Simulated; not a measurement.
A starting guess for MoRu:

```
CELL_PARAMETERS angstrom
      2.71357     0.00000     0.00000
      0.00000     2.71357     0.00000
      0.00000     0.00000     3.76081
ATOMIC_POSITIONS crystal
  Ru 0.00000 0.00000 0.00000
  Mo 0.50000 0.50000 0.50000
```

What pressure does PBEsol in a plane-wave PAW code find here?

11.5 GPa.

Cell and atoms are relaxed under the start's symmetry. What changes?

The volume grows by 3.5 % and the energy changes by -17 meV/atom; space group P4/mmm. Structure at the end of this first relaxation, on a coarse k-mesh:
```
CELL_PARAMETERS angstrom
      2.74452     0.00000     0.00000
      0.00000     2.74452     0.00000
      0.00000     0.00000     3.80644
ATOMIC_POSITIONS crystal
  Ru 0.00000 0.00000 0.00000
  Mo 0.50000 0.50000 0.50000
```

The start of the workflow was typed in or built on a structure type; neither database checked (COD, Materials Project) lists it. Its standing as an ambient phase is unchecked. The cell was relaxed with PBEsol under the symmetry of its start; whether a distortion lowers the energy is not shown. The run is not spin-polarised.

Potentials: the later of the program's two PAW sets.
